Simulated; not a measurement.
# From formation energies to a reaction energy: Mg2TiO3

Theory: DFT PBE, scalar-relativistic, plane waves, PAW. Settings: cutoff 420 eV, Γ-centred meshes spaced at most about 0.3 Å⁻¹, and about 0.25 Å⁻¹ or finer for metals (2π included), Gaussian smearing. Spin is collinear in cells that carry moments; the others ran without spin or lost their moments.

The zero of energy is the elements' standard structures at the same level (O₂ as a molecule); no fitted shifts are applied.

These are static total energies at zero pressure. In such compounds of Ti a zero gap at this level may well be an artefact, since no Hubbard U is applied. Another magnetic order may lie lower.

A trial structure of Mg2TiO3 (reached from: Ti2CuSb3 type (P-4m2); relaxed: space group P-4m2 (No. 115), a = 2.888 Å, c = 9.256 Å) has a formation energy of -2.282 eV/atom. At its composition the lowest mixture among the elements and 33 reference phases computed alike (known compounds that weren't computed, and may change it: Ti9O17) consists of these:

```
      phase             source  ΔE_f (eV/atom)
MgO (Fm-3m)  Materials Project          -2.685
TiO (P-62m)  Materials Project          -2.559
```

Question: Write the balanced decomposition and find its energy per atom, per formula unit and per mole of formula units.

Answer: Balancing Mg, Ti and O gives Mg2TiO3 → 2 MgO + TiO. The left side holds 6 atoms, and the products take 4/6 (MgO) and 2/6 (TiO) of them. The mixture therefore lies at 4/6 × (-2.685) + 2/6 × (-2.559) = -2.643 eV/atom. The reaction energy is -2.643 − (-2.282) = -0.361 eV/atom. Times 6 atoms that is -2.166 eV per Mg2TiO3, and times 96.485 it is -209 kJ per mole of Mg2TiO3. Decomposition is downhill, so the trial structure is unstable against this mixture.
